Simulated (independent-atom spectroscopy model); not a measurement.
## Microprobe k-ratios of Ca₂Ta₂O₆F

Material: Ca₂Ta₂O₆F, density 6.571 g/cm³ (from a DFT-relaxed cell). k-ratios are calculated against notional pure-element standards by Monte Carlo with 8000 tracks; absorption is included, secondary fluorescence is not, and H to Be give no line. Absorption of lines under 1 keV comes from tables that are poor there, so their k-ratios are uncertain by tens of per cent; lines near an edge of the matrix are ill-defined too.

Beam 20 keV at normal incidence, take-off angle 40°.

```
 line  mass share (%)  k-ratio  k / mass fraction  escaping fraction  mean depth (nm)
Ca Kα            14.4    0.130               0.90               0.74              400
Ta Lα            65.0    0.551               0.85               0.96              310
 O Kα            17.2   0.0500               0.29               0.12              460
 F Kα             3.4  0.00920               0.27               0.14              460
```

Run: 0.77 s of CPU time on 1 thread of Intel(R) Xeon(R) Processor @ 2.60GHz (shared host), peak memory 0.87 GiB. The time includes the standards where they had not yet been cached.
